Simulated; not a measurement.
According to LDA (plane waves, PAW), ZrO₂ in the orthorhombic phase (Pca2_1; Zr on 4a, O on 4a, O on 4a) relaxes to a = 5.213 Å, b = 5.015 Å, c = 5.030 Å. O on 4a has 3 nearest neighbours from 2.02 Å (trigonal planar). Its formation energy from the elements is -3.61 eV/atom, with no fitted shifts.

The Kohn–Sham gap is 3.88 eV (indirect). The electron mass is 1.2, 2.1, 3.4 mₑ (principal values).

Symmetry was held in the LDA relaxation. The run is not spin-polarised. The references are the lowest solids computed at this level, not always the standard phases (solids in place of the gases). Spin–orbit coupling is left out wherever it is not named.

Potentials: the later of the program's two PAW sets.
